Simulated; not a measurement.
# WC-type AcBi

The computed numbers are results of PBEsol, scalar-relativistic (no spin polarisation) in a plane-wave PAW code at 600 eV, 8×8×8 k-mesh, Gaussian smearing of 0.05 eV; PAW files: the program's generated set soft_2.

```
Ac Bi
1.0
     4.64446    0.00000    0.00000
    -2.32223    4.02222    0.00000
     0.00000    0.00000    4.27880
Ac Bi
1 1
Direct
  0.00000 0.00000 0.00000
  0.66667 0.33333 0.50000
```

The cell came from substitution into a structure type; no database entry of this phase was matched, which doesn't show that none exists.

The cell above was scaled in volume, and shape and atoms were relaxed at each volume within its symmetry. Energies are counted from the cell above.

Cell and atoms are those of this level's equilibrium.

```
V (Å³/atom)  ΔE (meV/atom)  P (GPa)  gap on the mesh (eV)
      38.37            9.7      2.0                  0.01
      39.17            2.4      1.0                  0.02
      39.97            0.0      0.0                  0.02
      40.77            2.0     -0.8                  0.03
      41.56              ?        ?                     ?
```

Problem. Fill in the withheld row.

Solution. ΔE (meV/atom): 7.9, P (GPa): -1.6, gap on the mesh (eV): 0.04.

Problem. What do the points give for the equilibrium volume, the bulk modulus and its pressure derivative (third-order Birch–Murnaghan)?

Solution. V0 = 39.99 Å³/atom, B0 = 44 GPa, B0′ = 4.1.

B0·V0 = 44.0 GPa × 39.99 Å³ = 10.98 eV/atom sets the scale: near the minimum ΔE ≈ ½ B0 V0 x², with x = V/V0 − 1, and a pressure of 0.4 GPa squeezes the volume by about 1 %. At the ends of the curve: x = −4.1 % predicts 9.1 meV/atom and the run gives 9.7; x = +3.9 % predicts 8.5 meV/atom and the run gives 7.9. Compression costs more and expansion less than the parabola says, since the crystal stiffens as it shrinks; B0′ measures that.

No spin–orbit coupling, a notable omission for heavy elements. The run is a metal.

Wall-clock times with 2 atoms in the input, where recorded: PBEsol fixed-volume relaxation (4 runs), 28 to 29 s each; PBEsol single point, 41 s. They ran on 4 threads (processor not recorded). Launch command: `dft run input.yaml --threads 4 --pin off --max-ram 4096MiB --backend cpu --events-out ev --progress --plain --runs-dir out`. The times give a sense of scale, and aren't a controlled comparison. The program was a development build.
